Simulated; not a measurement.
Mg4FeO3: a first pass over candidate cells

The calculation used an electronic-structure code, DFT PBE, scalar-relativistic, plane waves, PAW. The screen uses 420 eV, coarse Γ-centred meshes (up to 0.6 Å⁻¹ on the start cell), Gaussian smearing of 0.2 eV, tolerances of 0.08 eV/Å and 0.8 GPa and 16 steps at most, with the symmetry of each start kept. Magnetic atoms start with parallel moments. Energies are free energies per atom, good to about 0.1 eV/atom between metallic cells, end volumes are rough, and groups of ends are read at 0.1 Å.

The candidates are structure types from databases with the species swapped, cells proposed by chemical analogy and random cells on Wyckoff sites, with guessed sizes.

```
 #                     made from                                   sites  V start (Å³/atom)
 1        GeTe4Pb3 cell (P4/mmm)          Mg 2g, 1c, 1d; Fe 1a; O 2h, 1b               14.3
 2  proposed by analogy (P4/nmm)  Mg 2c, 2c, 2c, 2c; Fe 2c; O 2c, 2c, 2c               12.2
 3           Na3PS4 cell (I-43m)                      Mg 8c; Fe 2a; O 6b               12.7
 4         random sites (P4/mmm)          Mg 1b, 2f, 1a; Fe 1c; O 2g, 1d               12.8
 5         random sites (P6/mmm)                  Mg 2c, 2e; Fe 1b; O 3g               16.2
 6        CsZn4As3 cell (P4/mmm)                  Mg 4i; Fe 1b; O 2h, 1a               13.6
 7         random sites (P4/mmm)                  Mg 4j; Fe 1d; O 2h, 1b               15.9
 8  proposed by analogy (I4/mmm)              Mg 4c, 4e; Fe 2a; O 4d, 2b               12.7
 9         KCu4Se3 cell (P4/mmm)                  Mg 4i; Fe 1d; O 2g, 1c               12.3
10          random sites (Pm-3m)                  Mg 3c, 1b; Fe 1a; O 3d               16.4
11         NbCu3Te4 cell (P-43m)                      Mg 4e; Fe 1a; O 3d               14.7
12   proposed by analogy (Pm-3m)                  Mg 3d, 1b; Fe 1a; O 3c               12.7
13         random sites (P4/mmm)                  Mg 4m; Fe 1b; O 1a, 2h               15.9
14          random sites (Im-3m)                      Mg 8c; Fe 2a; O 6b               13.5
15         random sites (P4/mmm)                  Mg 4n; Fe 1a; O 2e, 1b               15.1
16          random sites (Pm-3m)                  Mg 1a, 3d; Fe 1b; O 3c               13.8
17          random sites (P-6m2)          Mg 2i, 1d, 1c; Fe 1b; O 1f, 2h               15.3
18         random sites (P6/mmm)                  Mg 3f, 1b; Fe 1a; O 3g               15.4
19           random sites (Cmmm)              Mg 4e, 4l; Fe 2a; O 4k, 2b               14.3
20          random sites (F-43m)             Mg 16e; Fe 4b; O 4d, 4a, 4c               15.3
21    proposed by analogy (P4mm)  Mg 1a, 1b, 1a, 1a; Fe 1b; O 1b, 1a, 1b               12.7
22           Zr4BN3 cell (Pm-3m)                  Mg 3d, 1b; Fe 1a; O 3c               12.7
23          random sites (Pm-3m)                  Mg 3c, 1a; Fe 1b; O 3d               14.3
24          random sites (F-43m)             Mg 16e; Fe 4a; O 4c, 4b, 4d               14.2
25         random sites (P6/mmm)                  Mg 3g, 1a; Fe 1b; O 3f               15.6
26        Al4Ni3Pt cell (P4/mmm)              Mg 2g, 2g; Fe 1c; O 2h, 1d               12.4
```

Problem. What does the screen give?

Solution. The lowest end has space group P4/nmm (No. 129) and 11.6 Å³/atom; only candidate 2 reaches it. The lowest start before relaxing, candidate 2, is that one. 1 other end lies within 0.1 eV/atom of it, so the top isn't resolved yet.

| # | E start (eV/atom) | E end (eV/atom) | end group | V end (Å³/atom) | finished | same end as |
| --- | --- | --- | --- | --- | --- | --- |
| 2 | 0.05 | 0.00 | P4/nmm | 11.6 | yes | - |
| 21 | 0.17 | 0.09 | P4mm | 13.0 | yes | - |
| 26 | 0.67 | 0.48 | P4/mmm | 10.9 | yes | - |
| 1 | 0.84 | 0.53 | P4/mmm | 12.5 | yes | - |
| 6 | 1.38 | 0.68 | P4/mmm | 14.8 | yes | - |
| 9 | 1.46 | 0.68 | P4/mmm | 14.6 | yes | 6 |
| 8 | 0.87 | 0.76 | I4/mmm | 12.7 | yes | - |
| 17 | 1.23 | 0.86 | P-6m2 | 14.9 | yes | - |
| 12 | 0.86 | 0.86 | Pm-3m | 12.7 | yes | - |
| 22 | 0.86 | 0.86 | Pm-3m | 12.7 | yes | 12 |
| 23 | 0.91 | 0.86 | Pm-3m | 12.6 | yes | 12 |
| 11 | 1.06 | 0.92 | P-43m | 13.9 | yes | - |
| 15 | 4.28 | 1.04 | P4/mmm | 15.1 | stopped early | - |
| 3 | 2.93 | 1.10 | Im-3m | 11.9 | yes | - |
| 14 | 1.15 | 1.10 | Im-3m | 11.9 | yes | 3 |
| 19 | 1.73 | 1.26 | Cmmm | 20.1 | yes | - |
| 24 | 2.44 | 1.27 | F-43m | 20.2 | yes | - |
| 20 | 1.59 | 1.27 | F-43m | 20.1 | yes | 24 |
| 7 | 3.01 | 1.48 | P4/mmm | 22.0 | yes | - |
| 10 | 1.55 | 1.49 | Pm-3m | 14.1 | yes | - |
| 16 | 1.49 | 1.49 | Pm-3m | 14.0 | yes | 10 |
| 18 | 2.75 | 1.81 | P6/mmm | 16.5 | stopped early | - |
| 25 | 3.39 | 1.86 | P6/mmm | 15.6 | stopped early | - |
| 4 | 3.69 | 1.92 | P4/mmm | 28.2 | yes | - |
| 13 | 5.29 | 1.99 | P4/mmm | 26.0 | stopped early | - |
| 5 | 2.49 | 2.27 | P6/mmm | 18.4 | yes | - |

Energies count from the lowest end; groups are read at 0.1 Å. Cells stopped early, at the step cap or the time limit, are upper bounds. Ends are matched loosely, so a merged end can be a slightly distorted copy, and ends listed apart can be strained forms of one structure.

No Hubbard U is applied to the 3d shell of Fe. Other magnetic orders may lie lower. The runs shown took about 59 CPU minutes on Intel(R) Xeon(R) Platinum 8259CL CPU @ 2.50GHz (Skylake/Cascade Lake), a shared host. Some structure types and database cells were kept out of the candidates from the start, so a known form may be missing.
